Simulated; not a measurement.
InN:
```xyz
2
Lattice="0.0000 2.3192 2.3192 2.3192 0.0000 2.3192 2.3192 2.3192 0.0000" Properties=species:S:1:pos:R:3 pbc="T T T"
In     2.3192     2.3192     2.3192
N      0.0000     0.0000     0.0000
```

Relaxed with HSE06.

Problem. Give the Bader charges and basin volumes of the independent atoms, HSE06 in a plane-wave PAW code.

Solution. 

```
atom  Bader charge (e)  Bader volume (Å³)
----  ----------------  -----------------
In1              +1.67               12.1
N2               -1.67               12.9
```

Space group Fm-3m (rock salt). This is a known high-pressure phase of the composition, computed here at zero pressure and temperature. Symmetry was held in the HSE06 relaxation; whether a distortion lowers the energy is not shown.

Potentials: the later of the program's two PAW sets.
